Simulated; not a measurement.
The relaxed structure here is a generated cell of Te: the first start was made by placing the elements on the sites of a structure type, and the end was not matched to a known phase here, so it may be hypothetical. Known forms of Te include space group No. 152.

A relaxed structure of Te. These are r2SCAN (plane waves to 500 eV, PAW, scalar-relativistic) values and carry that method's errors.

```
CELL_PARAMETERS angstrom
      6.15508     0.00000     0.00000
      0.00000     6.15508     0.00000
      0.00000     0.00000     6.15508
ATOMIC_POSITIONS crystal
  Te 0.25000 0.00000 0.50000
  Te 0.75000 0.00000 0.50000
  Te 0.00000 0.50000 0.25000
  Te 0.00000 0.50000 0.75000
  Te 0.50000 0.25000 0.00000
  Te 0.50000 0.75000 0.00000
  Te 0.00000 0.00000 0.00000
  Te 0.50000 0.50000 0.50000
```

Problem. Find the space group and the Wyckoff positions (tolerance 0.01 Å).

Solution. Space group Pm-3n (No. 223); a = 6.1551 Å, b = 6.1551 Å, c = 6.1551 Å, α = 90.00°, β = 90.00°, γ = 90.00°

```csv
atom,site,symmetry,x,y,z
Te,6c,-4m.2,0.0000,0.5000,0.2500
Te,2a,m-3.,0.0000,0.0000,0.0000
```

Problem. Give the shortest distances between elements (the closest pairs, up to four, under 3.6 Å).

Solution. Te–Te 3.08 Å.

```json
{
 "volume_per_atom": "29.15 Å³",
 "band_gap": "zero (metallic)",
 "Density of states at the Fermi level": "about 1.5 states/eV/atom (0.05 eV Fermi–Dirac broadening, 8×8×8 k-mesh)"
}
```

No spin polarisation in the result.

The run could not lose the symmetry of its start, so the end can be a saddle point.

All atoms sit on sites fixed by symmetry, so only the cell could relax.
